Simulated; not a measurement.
**Is this MgCd2Se3 stable against decomposition?**

All numbers below come from an electronic-structure code, DFT PBE, scalar-relativistic, plane waves, PAW. All cells share a 420 eV cutoff and Γ-centred k meshes spaced at most about 0.3 Å⁻¹ (about 0.25 or finer for metals, 2π included). No spin polarisation.

Formation energies are uncorrected and refer to the elements' standard structures at the same level.

These are static total energies at zero pressure. The reference form of Se is held partly by dispersion forces, which this level lacks.

The competitors are the elements and 11 reference phases of this chemical system (from databases or known types, among them CdSe, CdSe2, Mg2Cd, Mg3Cd, Mg5Cd, MgCd, MgCd2, MgCd3), relaxed at the same level; other known phases may be missing.

The candidate was reached from: Mg and Cd ordered on rock salt sites.

```cif
data_structure
_symmetry_space_group_name_H-M 'I4/mmm'
_symmetry_Int_Tables_number 139
_cell_length_a 4.0079
_cell_length_b 4.0079
_cell_length_c 17.0409
_cell_angle_alpha 90.000
_cell_angle_beta 90.000
_cell_angle_gamma 90.000
_cell_volume 273.73
loop_
_atom_site_label
_atom_site_type_symbol
_atom_site_symmetry_multiplicity
_atom_site_Wyckoff_symbol
_atom_site_fract_x
_atom_site_fract_y
_atom_site_fract_z
_atom_site_occupancy
Mg1 Mg 2 b 0.50000 0.50000 0.00000 1
Cd1 Cd 4 e 0.50000 0.50000 0.33337 1
Se1 Se 2 a 0.00000 0.00000 0.00000 1
Se2 Se 4 e 0.50000 0.50000 0.16373 1
```

Task: Where does it stand against these competitors?

Result: Not stable. Its formation energy is -0.722 eV/atom. The lowest competing mixture at this composition is this:

```tsv
phase	space group	source	share of atoms	ΔE_f (eV/atom)
CdSe	F-43m (No. 216)	Materials Project	0.6667	-0.633
MgSe	P6_3mc (No. 186)	Materials Project	0.3333	-1.261
```

The mixture lies at -0.842 eV/atom, and the candidate lies 120 meV/atom above it. The candidate matches no cell in the subsets of the Crystallography Open Database and the Materials Project at hand. It is metastable at best. Whether it is a true minimum wasn't tested by phonons.
